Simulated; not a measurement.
Input:

CsSnBr3 (cubic perovskite)

```
CsSnBr3
1.0
    5.89624     0.00000     0.00000
    0.00000     5.89624     0.00000
    0.00000     0.00000     5.89624
Cs Sn Br
1 1 3
Direct
  0.00000   0.00000   0.00000
  0.50000   0.50000   0.50000
  0.00000   0.50000   0.50000
  0.50000   0.50000   0.00000
  0.50000   0.00000   0.50000
```

In this cell atom 5 (Br, nearest neighbour Sn at 2.948 Å; its periodic images, 5.9 Å or more away, move with it) is moved by s along Cartesian z, unit vector (0.000, 0.000, 1.000); all other atoms and the cell stay fixed.

Calculation: PBE (plane waves to 420 eV, PAW, scalar-relativistic). k mesh 5×5×5 (Γ-centred), Fermi-Dirac smearing 0.05 eV. The energy includes the smearing's −TS. CsSnBr3 was placed on the cubic-perovskite prototype; in this space group it isn't among the measured cells at hand, so whether it has been observed is unchecked. CsSnBr3 was relaxed with its symmetry unable to fall. The PAW data are the program's earlier set. ΔE is measured from the undisplaced structure.

The scan covers s from -0.880 to 0.880 Å in 11 points.

Is this a single well or a double well?

A single well with its minimum at or next to zero displacement.

Is the energy the same for equal positive and negative displacements?

Even: the same for both signs. With its periodic images moving along, the atom's site symmetry in this cell is 4/mmm.

What is the energy change at s = 0.880 Å?

201.7 meV/cell.

What force acts on the atom along the line at s = -0.880 Å?

0.580 eV/Å.

What is the force constant k = d²E/ds² of this move at s = 0?

0.39 eV/Å².

(For displaced atoms, the force is minus the slope of the energy, and its curvature is a force constant, which sets phonon frequencies.)
